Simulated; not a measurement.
Cl (dhcp (α-La type), P6_3/mmc) at seven volumes, plane-wave PAW PBE, shape and atoms relaxed at each. One row is withheld.

| V (Å³/atom) | P (GPa) |
|---|---|
| 21.155 | 3.15 |
| 21.852 | 1.93 |
| 22.550 | 0.91 |
| 23.247 | 0.00 |
| 23.944 | -0.78 |
| 24.642 | ? |
| 25.339 | -2.02 |

### Question
Fit the shown pressures and predict the withheld one.

### Answer
P = (3/2)B₀(x^(7/2) − x^(5/2))[1 + (3/4)(B′ − 4)(x − 1)] with x = (V₀/V)^(2/3). Least squares on the six rows gives V₀ = 23.248 Å³/atom, B₀ = 27.8 GPa, B′ = 3.90. At V = 24.642, x = 0.9619 and P = -1.45 GPa. The run itself gave -1.45 GPa.

A made-up cell: these elements were put on the sites of a structure type; neither database checked (COD, Materials Project) lists it. It is not the usual solid phase (space group No. 64). The relaxed cell (a = 3.78 Å, c = 7.52 Å) keeps the sites and symmetry of dhcp, but is so short along c that it is no longer close-packed. It was relaxed with PBE under the symmetry of its start; whether a distortion lowers the energy is not shown. The substance is a gas or liquid at ambient conditions. This cell holds no Cl₂ molecules: the atoms form an extended lattice, so its volume and bulk modulus are not those of real, molecular solid chlorine. No dispersion correction was used.

Potentials: the later of the program's two PAW sets.
